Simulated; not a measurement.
With PBE (plane waves, PAW), Er3Si5 in the hexagonal phase (P-62m; Er on 3f, Si on 2d, Si on 3g) relaxes to a = 6.598 Å, c = 4.172 Å.

Electronic character: metallic (no gap). The magnetic state found is ferromagnetic. Spin moment: 7.80 μB per cell (one formula unit). The large orbital moment of Er's open 4f shell is not included, so this is not the total moment that a measurement would see.

The start of the workflow was typed in or built on a structure type; neither database checked (COD, Materials Project) lists it. Its standing as an ambient phase is unchecked. Symmetry was held in the PBE relaxation; its stability against distortions is not shown here. Spin order of the final state: ferromagnetic, the only order run, not a proven ground state. Caveat: open 4f shells can settle in a state that is not the lowest. Other orbital occupations within this spin state were not tried. No Hubbard U is applied. Scalar-relativistic: spin–orbit coupling is off unless named, which matters more the heavier the elements.

Potentials: the earlier of the program's two PAW sets.
